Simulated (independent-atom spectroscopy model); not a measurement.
CeMg₁₄Zr: ion backscattering

Material: CeMg₁₄Zr, density 2.548 g/cm³ (from a DFT-relaxed cell). Simulated ion backscattering from a thin film (Rutherford cross sections with L'Ecuyer screening, mean atomic weights, no energy loss or resonances); ideal resolution, and atoms about as light as the ion give no peak.

Conditions: 2 MeV ⁴He ions, scattering angle 120°.

```
energy (keV)  assignment  relative intensity  kinematic factor  cross section (b/sr)
        1214          Mg                58.7            0.6070                 0.321
        1753          Zr                47.7            0.8766                  3.65
        1836          Ce               100.0            0.9178                  7.66
```
